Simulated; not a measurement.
MgCdSeS₂ and its competing phases

The calculation used DFT PBE, scalar-relativistic, plane waves, PAW. All cells share a 420 eV cutoff and Γ-centred k meshes spaced at most about 0.3 Å⁻¹ (about 0.25 or finer for metals, 2π included). No spin polarisation.

Formation energies are uncorrected and refer to the elements' standard structures at the same level.

All energies are static (0 K, no zero-point motion). No dispersion correction is applied, so the spacing and binding between layers, chains or molecules are poorly described (MgCdSeS2 P4/nmm). The reference forms of S and Se are held partly by dispersion forces, which this level lacks.

The competitors are the elements and 18 reference phases of this chemical system (from databases or known types, among them Cd2SeS, CdS, CdSe, CdSe2, Mg2Cd, Mg2SeS, Mg3Cd, Mg4Se3S), relaxed at the same level; other known phases may be missing.

The candidate was reached from: PrInS2O type (P4/nmm).

```cif
data_structure
_symmetry_space_group_name_H-M 'P 1'
_symmetry_Int_Tables_number 1
_cell_length_a 3.7282
_cell_length_b 3.7282
_cell_length_c 16.9778
_cell_angle_alpha 90.000
_cell_angle_beta 90.000
_cell_angle_gamma 90.000
_cell_volume 235.99
loop_
_atom_site_label
_atom_site_type_symbol
_atom_site_fract_x
_atom_site_fract_y
_atom_site_fract_z
_atom_site_occupancy
Mg1 Mg 0.50000 0.00000 0.26494 1
Mg2 Mg 0.00000 0.50000 0.73506 1
Cd1 Cd 0.50000 0.00000 0.59132 1
Cd2 Cd 0.00000 0.50000 0.40868 1
Se1 Se 0.00000 0.00000 0.00000 1
Se2 Se 0.50000 0.50000 0.00000 1
S1 S 0.50000 0.00000 0.41722 1
S2 S 0.00000 0.50000 0.58278 1
S3 S 0.50000 0.00000 0.75082 1
S4 S 0.00000 0.50000 0.24918 1
```

Question: Into what would it decompose?

Answer: Its formation energy is -0.662 eV/atom. The lowest competing mixture at this composition is this:

| phase | space group | source | share of atoms | ΔE_f (eV/atom) |
| --- | --- | --- | --- | --- |
| Se | - | element | 0.2000 | 0.000 |
| CdS | P6_3mc (No. 186) | COD | 0.4000 | -0.660 |
| MgS | Fm-3m (No. 225) | textbook type | 0.4000 | -1.444 |

The mixture lies at -0.842 eV/atom, and the candidate lies 180 meV/atom above it (179 meV/atom from unrounded values). The candidate matches no cell in the subsets of the Crystallography Open Database and the Materials Project at hand. It is metastable at best. Whether it is a true minimum wasn't tested by phonons. It holds Se–Se nets (shortest 2.64 Å).
